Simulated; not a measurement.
GaN (wurtzite, P6_3mc) under volume change, plane-wave PAW PBEsol, shape and atoms relaxed at each volume.

| V (Å³/atom) | E − E(relaxed) (meV/atom) | P (GPa) | gap on the k-mesh (eV) |
|---|---|---|---|
| 10.348 | 64.1 | 21.84 | 2.49 |
| 10.689 | 26.9 | 13.36 | 2.28 |
| 11.030 | 6.3 | 6.14 | 2.08 |
| 11.371 | 0.0 | 0.00 | 1.88 |
| 11.713 | 5.7 | -5.22 | 1.68 |
| 12.054 | … | … | … |
| 12.395 | … | … | … |

What belongs in the gaps?


- 12.395, E − E(relaxed) (meV/atom): 46.4
- 12.395, P (GPa): -13.43
- 12.395, gap on the k-mesh (eV): 1.31
- 12.054, E − E(relaxed) (meV/atom): 21.7
- 12.054, P (GPa): -9.66
- 12.054, gap on the k-mesh (eV): 1.49

What does a third-order Birch–Murnaghan fit give for V₀, B₀ and B′?

V₀ = 11.37 Å³/atom, B₀ = 188 GPa, B′ = 4.4.

How does the gap respond to pressure near equilibrium?

dE_g/d ln V ≈ -6.5 eV, so dE_g/dP = −(dE_g/d ln V)/B₀ ≈ 35 meV/GPa (for the gap sampled on this mesh).

Symmetry was held in the PBEsol relaxation. Spin–orbit coupling is left out wherever it is not named.

Potentials: the later of the program's two PAW sets.
